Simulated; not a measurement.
A run. Input:

Input:
```yaml
crystal:
  lattice:
    - [3.2295977489, 0.0, 0.0]
    - [-1.6147988745, 2.7969136946, 0.0]
    - [0.0, 0.0, 4.9853198017]
  atoms:
    - { symbol: Sc, position: [0.3333333333, 0.6666666667, 0.75] }
    - { symbol: Sc, position: [0.6666666667, 0.3333333333, 0.25] }
kpoints:
  mp_grid: { grid: [15, 15, 8] }
  band_path:
    path:
      - [[0.0, 0.0, 0.0], [0.5, 0.0, 0.0], [0.3333333333, 0.3333333333, 0.0], [0.0, 0.0, 0.0], [0.0, 0.0, 0.5], [0.5, 0.0, 0.5], [0.3333333333, 0.3333333333, 0.5], [0.0, 0.0, 0.5]]  # Γ-M-K-Γ-A-L-H-A
      - [[0.5, 0.0, 0.5], [0.5, 0.0, 0.0]]  # L-M
      - [[0.3333333333, 0.3333333333, 0.5], [0.3333333333, 0.3333333333, 0.0]]  # H-K
    npoints: 12
basis: { xc_grid: 2 }
hamiltonian:
  xc: lda
  pseudopotentials: { kind: paw }
scf:
  n_extra_bands: 8
  convergence: { dr2_threshold: 0.0000000001 }
  occupations: { method: gaussian, width: 0.1 }
checkpoint: { write: metal.run }
output:
  forces: true
  stress: true
  eigenvalues: true
  cutoff_correction: 700 eV
  dos:
    e_range: [-15.0, 12.0]
    de: 0.05
    nscf_kmesh: { grid: [22, 22, 13] }
    projected: { site_lists: { cell: [Sc] } }
```

Output (shortened):

```
Pseudopotential: Sc, paw, valence charge 11
Functional definition: SPW92
Crystal: 2 atoms, lattice volume = 45.032 Å³
Basis set: ecut = 420 eV, 905 PW (Γ), exchange–correlation on 48×48×72 points (8 copies of the dense FFT grid, shifted against one another)
Bands: 19, of which v1, the nominal top of the filled ones, is band 11 counted from 1 (10 counted from 0)
Symmetry: 24 space group operations
Space group: P63/mmc (ITA 194), of the structure as read, at distance tolerance 3.6e-5 Å
k-points: 135 of 1800
SCF iter   1: F=—  HF=-4178.039459 eV  |F-HF|=—  |Δ(HF+E_count)|=         —  Δρ=5.09e-3  dr2=6.47e-3  ethr=1.77e-3  ⟨swp⟩=4.2  Hψ=10965  notcnv=0
preconditioner: auto → none
SCF iter   2: F=—  HF=-4178.038336 eV  |F-HF|=—  |Δ(HF+E_count)|=   1.12e-3  Δρ=2.83e-3  dr2=2.11e-3  ethr=2.94e-5  ⟨swp⟩=1.0  Hψ=3645  notcnv=0
SCF iter   3: F=—  HF=-4178.038338 eV  |F-HF|=—  |Δ(HF+E_count)|=   1.77e-6  Δρ=3.35e-4  dr2=2.95e-5  ethr=9.57e-6  ⟨swp⟩=1.9  Hψ=2610  notcnv=0
SCF iter   4: F=—  HF=-4178.038332 eV  |F-HF|=—  |Δ(HF+E_count)|=   6.12e-6  Δρ=3.17e-5  dr2=4.00e-7  ethr=1.34e-7  ⟨swp⟩=2.3  Hψ=3695  notcnv=0
SCF iter   5: F=—  HF=-4178.038332 eV  |F-HF|=—  |Δ(HF+E_count)|=   2.05e-7  Δρ=5.18e-6  dr2=7.10e-9  ethr=1.82e-9  ⟨swp⟩=2.9  Hψ=3828  notcnv=0
SCF iter   6: F=—  HF=-4178.038332 eV  |F-HF|=—  |Δ(HF+E_count)|=   3.35e-9  Δρ=5.75e-7  dr2=1.06e-10  ethr=3.23e-11  ⟨swp⟩=2.8  Hψ=3808  notcnv=0
SCF iter   7: F=-4178.038332 eV  HF=-4178.038332 eV  |F-HF|=9.09e-13  |Δ(HF+E_count)|=  1.91e-11  Δρ=4.71e-8  dr2=3.96e-13  ethr=1.00e-12  ⟨swp⟩=5.4  Hψ=8258  notcnv=0
SCF 1 converged in 7 iterations: F = -4178.038332 eV  dr2 = 3.96e-13
NSCF: frozen V_eff on 111 k-points
NSCF: frozen V_eff on 364 k-points
SCF converged after 7 iterations
Free energy (F): -4178.038332 eV
Harris-Foulkes:  -4178.038332 eV  (|F-HF|=9.09e-13)
Internal energy: -4178.021072 eV  (E = F + TS)
E sigma→0 (E₀):  -4178.029702 eV
Entropy (-TS):   -0.017260 eV (-8.630 meV/atom)
Estimated correction to a cutoff of 700 eV: -0.001179 eV
Fermi energy:    10.038852 eV
--- Per-component energies (eV) ---
  E_band       = -311.982397
  E_kinetic    = 522.919571
  E_local      = -1618.933437  (includes V_loc(G=0)·N_el)
  E_nonlocal   = 174.736955
  E_hartree    = 550.761877
  E_xc         = -206.432597
  E_vxc        = -257.357372  (∫ρ·V_xc dr)
  E_paw        = -1820.379285  (= ΣΔE_a)
  E_vpaw       = -234.871893  (= ΣTr[D̂ρ^β])
  E_aug_tail   = 0.000018  (compensation charges beyond the density's cutoff)
  E_ewald      = -1781.304020
  E_core_change = 0.609846  (= ΣΔE_core)
  E_smearing   = -0.017260  (= −TS)
  E_closure    =  0.000000  (closes the sum)
  Σ components = -4178.038332   (vs F -4178.038332, Δ=0.00e0)
  [band-id]    e_kinetic+e_local+e_nonlocal+2·e_hartree+e_vxc+e_vpaw+e_augmentation_tail = -311.982404   (vs E_band -311.982397, Δ=-6.63e-6)
--- Forces (eV/Å), atoms counted from 1 ---
  atom   1  Sc     0.00000000     0.00000000     0.00000000
  atom   2  Sc     0.00000000     0.00000000     0.00000000
  max |Σ_I F_I| component: 5.55e-17 eV/Å
--- Stress (GPa, compression-positive) ---
       -0.000206       0.000000       0.000000
        0.000000      -0.000206       0.000000
        0.000000       0.000000      -0.003901
  P = ⅓ Tr σ = -0.0014 GPa (-0.014 kbar)
--- Band table (eV; the first three rows and the last of 135) ---
  k-point 0: bands = ["-38.6503", "-38.5375", "-17.8554", "-17.3768", "-17.3768", "-17.2816", "-17.2816", "-17.2378", "4.8139", "8.2850", "11.0415", "11.6767", "11.6767", "12.0372", "12.1990", "12.1990", "12.4555", "12.4555", "14.0093"]
  k-point 1: bands = ["-38.6460", "-38.5419", "-17.8329", "-17.3732", "-17.3732", "-17.2852", "-17.2852", "-17.2624", "4.9308", "8.1772", "10.9321", "11.6079", "11.6079", "11.9569", "12.1197", "12.1197", "12.6122", "12.6122", "14.0287"]
  k-point 2: bands = ["-38.6339", "-38.5542", "-17.7684", "-17.3629", "-17.3629", "-17.3320", "-17.2956", "-17.2956", "5.2719", "7.8130", "10.7900", "11.5140", "11.5140", "11.7331", "11.9322", "11.9322", "12.9559", "12.9559", "14.0327"]
  k-point 134: bands = ["-38.5395", "-38.5395", "-17.7273", "-17.7273", "-17.5737", "-17.5737", "-17.3375", "-17.3375", "9.5966", "9.5966", "9.8485", "9.8485", "10.4106", "10.4106", "12.5961", "12.5961", "13.9558", "13.9558", "16.4586"]
```

Cost: around 26 core-seconds (rough) on shared cores.

Space group P6_3/mmc (hcp (Mg type)). The LDA relaxation kept the symmetry of its start. The run is not spin-polarised.

Potentials: the later of the program's two PAW sets.

The program is a plane-wave DFT code.
